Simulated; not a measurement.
Rb3NaW2O8 in space group P-3m1 (No. 164; Pearson symbol hP14) under volume change, r²SCAN in a plane-wave PAW code, shape and atoms relaxed at each volume.

```csv
V (Å³/atom),E − E(relaxed) (meV/atom),P (GPa),gap on the k-mesh (eV)
16.815,16.5,3.49,5.74
17.370,(withheld),(withheld),(withheld)
17.924,(withheld),(withheld),(withheld)
18.478,0.0,0.00,5.58
19.033,1.4,-0.80,5.48
19.587,5.3,-1.44,5.39
20.141,11.2,-1.97,5.29
```

**Question.** Fill in the missing entries.

**Answer.** 
- 17.370, E − E(relaxed) (meV/atom): 6.8
- 17.370, P (GPa): 2.11
- 17.370, gap on the k-mesh (eV): 5.75
- 17.924, E − E(relaxed) (meV/atom): 1.6
- 17.924, P (GPa): 0.95
- 17.924, gap on the k-mesh (eV): 5.68

**Question.** What does a third-order Birch–Murnaghan fit give for V₀, B₀ and B′?

**Answer.** V₀ = 18.48 Å³/atom, B₀ = 28.8 GPa, B′ = 5.3.

The first step of the workflow began from a Materials Project structure, measured or hypothetical; the Crystallography Open Database copy checked does not list it. Its standing as an ambient phase is unchecked. The r²SCAN relaxation kept the symmetry of its start; whether a distortion lowers the energy is not shown. No spin polarisation was allowed. No Hubbard U is applied. Scalar-relativistic: spin–orbit coupling is off unless named, which matters more the heavier the elements.

Potentials: the later of the program's two PAW sets.
